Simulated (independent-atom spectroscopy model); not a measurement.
## X-ray reflectivity of Pt / Ru / Pd / SiC

Simulated: specular X-ray reflectivity by Parratt recursion with Névot-Croce roughness and Henke factors; no beam divergence or background; θ is the grazing angle of incidence, not 2θ. Photon energy 17479.3 eV; layers from the top.

```
layer  density (g/cm³)  thickness (nm)  roughness of its top (nm)
   Pt            19.29            4.41                       0.81
   Ru            11.91            2.39                        0.8
   Pd            11.98            36.1                        0.8
  SiC             3.21       substrate                       0.18
```

```
θ (°)  log₁₀ R
 0.06    -0.02
 0.07    -0.03
 0.08    -0.03
 0.09    -0.04
  0.1    -0.04
 0.11    -0.05
 0.12    -0.05
 0.13    -0.06
 0.14    -0.07
 0.15    -0.07
 0.16    -0.08
 0.17    -0.09
 0.18    -0.10
 0.19    -0.12
  0.2    -0.14
 0.21    -0.19
 0.22    -0.31
 0.23    -0.47
 0.24    -0.41
 0.25    -0.57
 0.26    -0.70
 0.27    -0.58
 0.28    -0.84
 0.29    -0.95
  0.3    -0.79
 0.31    -0.97
 0.32    -1.30
 0.33    -1.12
 0.34    -1.09
 0.35    -1.40
 0.36    -1.68
 0.37    -1.42
 0.38    -1.43
 0.39    -1.81
  0.4    -2.15
 0.41    -1.80
 0.42    -1.78
 0.43    -2.18
 0.44    -2.83
 0.45    -2.27
 0.46    -2.14
 0.47    -2.51
 0.48    -3.87
 0.49    -2.78
  0.5    -2.51
 0.51    -2.79
 0.52    -4.33
 0.53    -3.17
 0.54    -2.78
 0.55    -2.98
```

The reflectivity stays below one half from 0.22° on. Away from its ends the grid shows 9 minima deeper than 0.02 in log₁₀ R, and log₁₀ R is -3.0 at 0.55°.
